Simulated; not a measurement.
## Is this CsCrB stable against decomposition?

Level of theory: DFT PBE, scalar-relativistic, plane waves, PAW. All cells share a 420 eV cutoff and Γ-centred k meshes spaced at most about 0.3 Å⁻¹ (about 0.25 or finer for metals, 2π included). Spin is collinear in cells that carry moments; the others ran without spin or lost their moments.

Energies over the elements count from the elements' standard structures at the same level, with no fitted energy shifts.

Temperature and zero-point effects are left out. The magnetic state reached may not be the lowest.

The competitors are the elements and 7 reference phases of this chemical system (from databases or known types: Cr2B, Cr2B3, Cr3B4, Cr5B3, CrB, CrB2, CrB4), relaxed at the same level; other known phases may be missing.

The candidate was reached from: TaMoN type (P4/nmm).

```
Cs Cr B
1.0
     3.08256    0.00000    0.00000
     0.00000    3.08256    0.00000
     0.00000    0.00000   13.74648
Cs Cr B
2 2 2
Cartesian
  0.0000 1.5413 4.1669
  1.5413 0.0000 9.5796
  0.0000 1.5413 12.8350
  1.5413 0.0000 0.9115
  1.5413 0.0000 12.6305
  0.0000 1.5413 1.1160
```

**Question.** Is it stable, and against what?

**Answer.** Not stable. Its formation energy is 0.599 eV/atom. The lowest competing mixture at this composition is this:

| phase | space group | source | share of atoms | ΔE_f (eV/atom) |
| --- | --- | --- | --- | --- |
| Cs | - | element | 0.3333 | -0.0025 |
| CrB | I4_1/amd (No. 141) | Materials Project | 0.6667 | -0.536 |

The lowest database cell of Cs (-0.0025) lies slightly below the reference, hence the non-zero entry.

The mixture lies at -0.358 eV/atom, and the candidate lies 0.96 eV/atom above it. The candidate matches no cell in the subsets of the Crystallography Open Database and the Materials Project at hand. A phase this far over the hull is unlikely to be made. It carries parallel moments up to 0.3 μB.
